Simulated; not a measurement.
P:
```
CELL_PARAMETERS angstrom
      3.28940     0.00000     0.00000
      0.00000     4.54958     0.00000
      0.00000     0.00000    42.00000
ATOMIC_POSITIONS crystal
  P  0.00000 0.66177 0.45910
  P  0.50000 0.33823 0.45910
  P  0.00000 0.83868 0.40924
  P  0.50000 0.16132 0.40924
  P  0.00000 0.16132 0.59076
  P  0.50000 0.83868 0.59076
  P  0.00000 0.33823 0.54090
  P  0.50000 0.66177 0.54090
```
Free-standing layer in the xy plane with vacuum along z and no interaction between images.

Relaxed with r²SCAN+D4.

### Question
Tabulate the total density of states from the unnamed program at the r²SCAN+D4 level (PAW).

### Answer
States/eV per cell of 8 atoms, means over 0.25 eV bins, energy of the bin centre from the valence-band maximum.

```tsv
E (eV)	total
-7.85	0.99
-7.60	0.93
-7.35	0.86
-7.10	0.86
-6.85	0.95
-6.60	2.30
-6.35	3.47
-6.10	4.38
-5.85	4.59
-5.60	5.21
-5.35	3.62
-5.10	2.61
-4.85	3.11
-4.60	2.99
-4.35	3.39
-4.10	5.27
-3.85	5.24
-3.60	6.44
-3.35	5.46
-3.10	3.20
-2.85	2.25
-2.60	3.04
-2.35	3.43
-2.10	4.77
-1.85	5.91
-1.60	6.40
-1.35	4.57
-1.10	2.44
-0.85	1.96
-0.60	0.86
-0.35	0.41
-0.10	0.29
0.15	0.00
0.40	0.23
0.65	0.36
0.90	0.54
1.15	2.25
1.40	3.50
1.65	3.73
1.90	5.16
2.15	5.99
2.40	6.66
2.65	6.76
2.90	7.70
3.15	6.38
3.40	5.43
3.65	4.29
3.90	4.68
4.15	4.23
4.40	4.13
4.65	5.14
```

Space group Pccm (bilayer, started shifted by b/2). The layer was typed in or built on a layer type; whether it exists free-standing was not checked. The r²SCAN+D4 relaxation kept the symmetry of its start; whether a distortion lowers the energy is not shown.

Potentials: the later of the program's two PAW sets.
